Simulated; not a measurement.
Values for one crystal, relaxed and computed with PBE (plane waves, PAW); other levels are named.

| Item | Value |
|---|---|
| Volume per atom | 10.59 Å³ |
| Band gap | 1.83 eV (smallest direct gap 1.84 eV) |
| Formation energy from the elements (no fitted shifts) | -1838 meV/atom |
| Valence-band maximum | on the S–Y line, 65 % of the way from S (k = 0.177, -0.500, 0.000 in fractions of the reciprocal vectors) |
| Conduction-band minimum | at Y (k = 0.000, 0.500, 0.000 in fractions of the reciprocal vectors) |

Pick the material that matches.
(A) CaO, rock salt
(B) ZnO, Pm-3n (Zn on 6c, O on 6d)
(C) Zn5InGaO8, R3m (Pearson symbol hR15)
(D) TaNO, Pca2_1 (Ta on 4a, O on 4a, N on 4a)

D, TaNO, Pca2_1 (Ta on 4a, O on 4a, N on 4a)

The start of the workflow was typed in or built on a structure type; neither database checked (COD, Materials Project) lists it. COD files the formula under space group No. 12, 14, 191. Its standing as an ambient phase is unchecked. The cell was relaxed with PBE under the symmetry of its start; its stability against distortions is not shown here. No spin polarisation was allowed. The references are the lowest solids computed at this level, not always the standard phases (solids in place of the gases). Scalar-relativistic: spin–orbit coupling is off unless named, which matters more the heavier the elements.

Potentials: the earlier of the program's two PAW sets.
